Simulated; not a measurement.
Total density of states per atom from plane-wave PAW r²SCAN+D4, in 0.25 eV bins, energy from the Fermi level:

(E (eV), states/eV/atom): (-7.60, 0.00); (-7.35, 0.13); (-7.10, 0.19); (-6.85, 0.21); (-6.60, 0.28); (-6.35, 1.01); (-6.10, 1.12); (-5.85, 1.53); (-5.60, 1.13); (-5.35, 0.94); (-5.10, 0.78); (-4.85, 0.38); (-4.60, 1.26); (-4.35, 1.75); (-4.10, 3.68); (-3.85, 1.64); (-3.60, 1.27); (-3.35, 1.81); (-3.10, 2.37); (-2.85, 3.15); (-2.60, 2.23); (-2.35, 3.01); (-2.10, 1.58); (-1.85, 1.12); (-1.60, 1.99); (-1.35, 1.28); (-1.10, 2.39); (-0.85, 0.59); (-0.60, 1.69); (-0.35, 0.48); (-0.10, 0.35); (0.15, 0.28); (0.40, 0.47); (0.65, 1.53); (0.90, 0.37); (1.15, 0.27); (1.40, 0.32); (1.65, 0.33); (1.90, 0.35); (2.15, 0.37); (2.40, 0.42); (2.65, 0.43); (2.90, 0.38); (3.15, 0.39); (3.40, 0.38); (3.65, 0.38); (3.90, 0.38); (4.15, 0.37); (4.40, 0.37); (4.65, 0.39)

Problem. Which of these materials gives this?
(A) Au2Rh, P6/mmm layer
(B) Au, flat triangular-type layer
(C) Rh, flat triangular-type layer
(D) Au, flat honeycomb-type layer

Solution. A, Au2Rh, P6/mmm layer

The layer was typed in or built on a layer type; whether it exists free-standing was not checked. It is flat by the symmetry kept. Symmetry was held in the r²SCAN+D4 relaxation; its stability against distortions is not shown here. Spin order of the final state: ferromagnetic, the only order run, not a proven ground state. The cell computed holds one magnetic atom, so no antiferromagnetic order was within reach. Other orbital occupations within this spin state were not tried. The pairwise dispersion correction was not fitted to metals. Spin–orbit coupling is left out wherever it is not named.

Potentials: the later of the program's two PAW sets.
